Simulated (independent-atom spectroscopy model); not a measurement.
Electron backscattering and penetration of MnAl₁₂Fe

Material: MnAl₁₂Fe, density 3.493 g/cm³ (from a DFT-relaxed cell). Monte Carlo simulation with 6000 electron tracks, free-atom Dirac elastic cross sections and the Joy-Luo stopping power; no straggling, secondaries or channelling.

Beam tilt 45° from the normal.

```
beam (keV)  backscatter coefficient  mean exit energy / beam energy  depth holding 99 % of tracks (nm)  median deposition depth (nm)  radius holding 90 % of exits (nm)
         7                     0.31                            0.68                                400                           120                                270
        10                     0.30                            0.67                                740                           220                                490
        50                     0.29                            0.68                              12000                          3600                               8100
```

Run: 2.2 s of CPU time on 1 thread of Intel(R) Xeon(R) Processor @ 2.60GHz (shared host), peak memory 0.87 GiB.
